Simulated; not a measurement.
FSi:
```
CELL_PARAMETERS angstrom
      3.92124     0.00000     0.00000
     -1.96062     3.39590     0.00000
      0.00000     0.00000    34.00000
ATOMIC_POSITIONS crystal
  Si 0.33333 0.66667 0.48954
  Si 0.66667 0.33333 0.51046
  F  0.33333 0.66667 0.44222
  F  0.66667 0.33333 0.55778
```
Free-standing layer in the xy plane with vacuum along z and no interaction between images.

In-plane strain on the r²SCAN+D4-relaxed layer, atoms relaxed; plane-wave PAW r²SCAN+D4. Band edges on the k-mesh, from the upper vacuum level. Strained cells keep their symmetry and size, so buckling under compression is not allowed; words on stability below refer to the unstrained layer.

```tsv
strain x / y (%)	ΔE (meV/atom)	tension xx (N/m)	tension yy (N/m)	thickness (Å)	VBM (eV)	CBM (eV)
-4 / -4	24.5	-3.18	-3.18	3.98	-6.32	-5.87
-2 / -2	5.9	-1.48	-1.48	3.96	-6.43	-5.76
-1 / 0	0.6	-0.57	-0.13	3.94	-6.44	-5.70
0 / 0	0.0	-0.01	-0.01	3.93	-6.50	-5.68
1 / 0	(withheld)	(withheld)	(withheld)	(withheld)	(withheld)	(withheld)
2 / 2	(withheld)	(withheld)	(withheld)	(withheld)	(withheld)	(withheld)
4 / 4	20.1	2.19	2.19	3.89	-6.53	-5.63
```

Problem. Fill in the missing entries.

Solution. 
- 1 / 0, ΔE (meV/atom): 0.6
- 1 / 0, tension xx (N/m): 0.54
- 1 / 0, tension yy (N/m): 0.10
- 1 / 0, thickness (Å): 3.92
- 1 / 0, VBM (eV): -6.48
- 1 / 0, CBM (eV): -5.67
- 2 / 2, ΔE (meV/atom): 5.3
- 2 / 2, tension xx (N/m): 1.22
- 2 / 2, tension yy (N/m): 1.22
- 2 / 2, thickness (Å): 3.91
- 2 / 2, VBM (eV): -6.53
- 2 / 2, CBM (eV): -5.64

Space group P-3m1 (capped honeycomb (chair)-type). The layer was typed in or built on a layer type; whether it exists free-standing was not checked. Symmetry was held in the r²SCAN+D4 relaxation; whether a distortion lowers the energy is not shown.

Potentials: the later of the program's two PAW sets.

Edges and masses are those of Kohn–Sham bands, whose gap is no quasiparticle gap.
